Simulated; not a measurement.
LaCuSeO, relaxation

Launch command:

```bash
dft run input.yaml --threads 2 --pin off --max-ram 2560MiB --backend cpu --events-out ev --progress --plain --runs-dir out
```

Input:

```yaml
crystal:
  lattice:
    - [4.06328397, 0.0, 0.0]
    - [0.0, 4.06328397, 0.0]
    - [0.0, 0.0, 8.66030247]
  atoms:
    - { symbol: O, position: [0.25, 0.75, 0.0] }
    - { symbol: O, position: [0.75, 0.25, 0.0] }
    - { symbol: Se, position: [0.25, 0.25, 0.661] }
    - { symbol: Se, position: [0.75, 0.75, 0.339] }
    - { symbol: La, position: [0.25, 0.25, 0.1478] }
    - { symbol: La, position: [0.75, 0.75, 0.8522] }
    - { symbol: Cu, position: [0.25, 0.75, 0.5] }
    - { symbol: Cu, position: [0.75, 0.25, 0.5] }
  symmetry: { tolerance: 0.0003 }
kpoints:
  mp_grid: { grid: [6, 6, 4], shift: [0, 0, 0] }
magnetization:
  spin_polarized: false
scf:
  occupations: { method: gaussian, width: 0.0842 }
  lower_state_search: "off"
hamiltonian:
  pseudopotentials: { kind: paw }
  xc: r2scan
basis:
  ecutwfc: 500
  fft_grid_basis: typed
relax:
  max_steps: 40
  cell: { p_target: 0.0 }
  f_tol: 0.03
output:
  forces: true
  stress: true
  eigenvalues: true
  bader: true
  populations: true
  elf: true
  write_potential: true
  volumetric_format: npy
  dos:
    e_range: [-12, 8]
    de: 0.05
    projected: { site_lists: { Cu: [Cu], La: [La], O: [O], Se: [Se] } }
  write_density: true
checkpoint:
  read: saved_state
```

Origin of the cell: a known structure type with other elements, at an estimated volume, so it need not be a known compound.

The saved state is a converged single point of the same cell.

Excerpt of the output:

```
SCF iter   1: F=-37897.739940 eV  HF=-37897.740090 eV  Δρ=1.20e-3  dr2=4.29e-3  dr2_τ=9.37e-4
SCF iter   2: F=-37897.742353 eV  HF=-37897.742960 eV  Δρ=8.78e-4  dr2=1.13e-3  dr2_τ=9.25e-5
SCF iter   3: F=-37897.742401 eV  HF=-37897.743163 eV  Δρ=6.39e-4  dr2=8.33e-4  dr2_τ=2.82e-5
SCF iter   4: F=-37897.743128 eV  HF=-37897.743151 eV  Δρ=1.95e-4  dr2=6.27e-5  dr2_τ=2.28e-6
SCF iter   5: F=-37897.743141 eV  HF=-37897.743142 eV  Δρ=8.35e-5  dr2=1.04e-5  dr2_τ=1.29e-6
SCF iter   6: F=-37897.743144 eV  HF=-37897.743143 eV  Δρ=3.36e-5  dr2=9.96e-7  dr2_τ=4.64e-8
SCF iter   7: F=-37897.743144 eV  HF=-37897.743144 eV  Δρ=1.25e-5  dr2=1.53e-7  dr2_τ=1.20e-8
SCF iter   8: F=-37897.743144 eV  HF=-37897.743144 eV  Δρ=2.68e-6  dr2=7.51e-9  dr2_τ=5.89e-10
relax step   1: F+E_penalty+E_count = -37897.743144 eV  Δ(F+E_penalty+E_count) = +0.000e0 eV  max|allowed force component| = 9.381e-1 eV/Å  Δτ_max = 0.0000 Å  P = +0.187 GPa  Ω = 142.984 Å³ […]
relax step   2: F+E_penalty+E_count = -37897.484134 eV  Δ(F+E_penalty+E_count) = +2.590e-1 eV  max|allowed force component| = 2.410e0 eV/Å  Δτ_max = 0.1979 Å  P = +2.725 GPa  Ω = 148.173 Å³ […]
relax step   3: F+E_penalty+E_count = -37897.819556 eV  Δ(F+E_penalty+E_count) = -7.641e-2 eV  max|allowed force component| = 1.085e-1 eV/Å  Δτ_max = 0.0596 Å  P = +0.935 GPa  Ω = 143.485 Å³ […]
relax step   4: F+E_penalty+E_count = -37897.825988 eV  Δ(F+E_penalty+E_count) = -6.432e-3 eV  max|allowed force component| = 1.397e-1 eV/Å  Δτ_max = 0.0122 Å  P = -0.174 GPa  Ω = 145.844 Å³ […]
relax step   5: F+E_penalty+E_count = -37897.829806 eV  Δ(F+E_penalty+E_count) = -3.819e-3 eV  max|allowed force component| = 2.414e-2 eV/Å  Δτ_max = 0.0186 Å  P = -0.056 GPa  Ω = 145.145 Å³ […]
relax step   6: F+E_penalty+E_count = -37897.829877 eV  Δ(F+E_penalty+E_count) = -7.047e-5 eV  max|allowed force component| = 2.642e-3 eV/Å  Δτ_max = 0.0023 Å  P = -0.024 GPa  Ω = 145.138 Å³ […]
relax step   7: F+E_penalty+E_count = -37897.830642 eV  Δ(F+E_penalty+E_count) = -7.651e-4 eV  max|allowed force component| = 2.560e-3 eV/Å  Δτ_max = 0.0000 Å  P = -0.021 GPa  Ω = 145.138 Å³  stress off target by 2.95e-2 GPa […]
SCF 7 converged in 7 iterations: F = -37897.830642 eV  dr2 = 2.06e-11
basis re-selected at this cell: Δ(F+E_penalty+E_count) = -7.651e-4 eV, ΔP = +0.002 GPa vs the last step (what re-selecting the basis moved, of the pressure what is left beyond the Pulay corre […]
SCF converged after 7 iterations
Free energy (F): -37897.830642 eV
Harris-Foulkes:  -37897.830642 eV  (|F-HF|=7.28e-12)
Internal energy: -37897.830642 eV  (E = F + TS)
E sigma→0 (E₀):  -37897.830642 eV
Fermi energy:    12.852962 eV
--- Per-component energies (eV) ---
  E_band       = -1638.165437
  E_kinetic    = 1579.699735
  E_local      = -19465.884513  (includes V_loc(G=0)·N_el)
  E_nonlocal   = -91.002795
  E_hartree    = 9042.432280
  E_xc         = -776.867883
  E_vxc        = -993.727717  (∫ρ·V_xc dr)
  E_paw        = -18424.406050  (= ΣΔE_a)
  E_vpaw       = -809.443099  (= ΣTr[D̂ρ^β])
  E_aug_tail   = 0.001865  (compensation charges beyond the density's cutoff)
  E_vtau       = 57.326676  (kinetic-family band-sum trace: ∫τ·v_τ [+ j·A + Jᵃ·Aᵃ] dr)
  E_ewald      = -9757.744668
  E_core_change = -4.058614  (= ΣΔE_core)
  E_smearing   = -0.000000  (= −TS)
  Σ components = -37897.830642   (vs F -37897.830642, Δ=0.00e0)
--- Forces (eV/Å), atoms counted from 1 ---
  atom   1  O      0.000000     0.000000     0.000000
  atom   2  O      0.000000     0.000000     0.000000
  atom   3  Se     0.000000     0.000000    -0.002560
  atom   4  Se     0.000000     0.000000     0.002560
  atom   5  La     0.000000     0.000000    -0.002049
  atom   6  La     0.000000     0.000000     0.002049
  atom   7  Cu     0.000000     0.000000     0.000000
  atom   8  Cu     0.000000     0.000000     0.000000
  max |Σ_I F_I| component: 4.34e-19 eV/Å
--- Stress (GPa, compression-positive) ---
       -0.029469       0.000000       0.000000
        0.000000      -0.029469       0.000000
        0.000000       0.000000      -0.005459
  P = ⅓ Tr σ = -0.0215 GPa (-0.215 kbar)
--- Relaxed structure (6 steps of the walk, 5 accepted, 1 SCFs on fresh bases) ---
  F+E_penalty+E_count = -37897.830642 eV   max|allowed force component| = 2.560e-3 eV/Å   (the final SCF, on the basis selected at the relaxed cell)
  cell:  # Å, volume = 145.1376 Å³
    - [4.057824, 0.0, 0.0]
    - [0.0, 4.057824, 0.0]
    - [0.0, 0.0, 8.814417]
  atoms:
    - { symbol: O, position: [0.25, 0.750000, 0.0] }
    - { symbol: O, position: [0.750000, 0.25, 0.0] }
    - { symbol: Se, position: [0.25, 0.25, 0.666949] }
    - { symbol: Se, position: [0.750000, 0.750000, 0.333051] }
    - { symbol: La, position: [0.25, 0.25, 0.140344] }
    - { symbol: La, position: [0.750000, 0.750000, 0.859656] }
    - { symbol: Cu, position: [0.25, 0.750000, 0.5] }
    - { symbol: Cu, position: [0.750000, 0.25, 0.5] }
--- Löwdin populations: 8 sites ---
  site symbol       q [e]
     0      O      6.5454
     1      O      6.5454
     2     Se     16.6448
     3     Se     16.6448
     4     La     10.1867
     5     La     10.1867
     6     Cu     18.4351
     7     Cu     18.4351
  spilling = 0.003615 (of n_electrons = 104.000000)
--- Bader charges: 8 sites ---
  site symbol  charge [e]  shift [e]
     0      O     -1.3447     0.0003
     1      O     -1.3447     0.0003
     2     Se     -1.0405     0.0031
     3     Se     -1.0405     0.0031
     4     La      2.0351     0.0003
     5     La      2.0351     0.0003
     6     Cu      0.3502     0.0031
     7     Cu      0.3502     0.0031
  estimated error of the sums over rays = 3.2e-4 e
```

Before:

Space group P4/nmm (No. 129); the run's cell has a = 4.063 Å, b = 4.063 Å, c = 8.660 Å, α = 90.00°, β = 90.00°, γ = 90.00°. Shortest distances: La–O 2.40 Å, Cu–Se 2.46 Å, O–O 2.87 Å, Cu–Cu 2.87 Å, La–Se 3.32 Å, O–Se 3.57 Å.

After:

Space group P4/nmm (No. 129); the run's cell has a = 4.058 Å, b = 4.058 Å, c = 8.814 Å, α = 90.00°, β = 90.00°, γ = 90.00°. Shortest distances: La–O 2.38 Å, Cu–Se 2.51 Å, O–O 2.87 Å, Cu–Cu 2.87 Å, La–Se 3.33 Å, O–Se 3.57 Å.

```
Free energy lowered by  : 10.9 meV/atom
Volume change           : 1.51 %
Final pressure          : -0.02 GPa
Relaxation steps listed : 7
Gap on the mesh         : 1.84 eV
```

Caveats: no spin-orbit coupling, though heavy elements are present; the relaxation held the start's symmetry, so the end may be a saddle point.

The run took 3.6 min on 2 threads of Arm Neoverse V1, with other jobs on the host, peak memory 0.92 GiB, from a saved density.
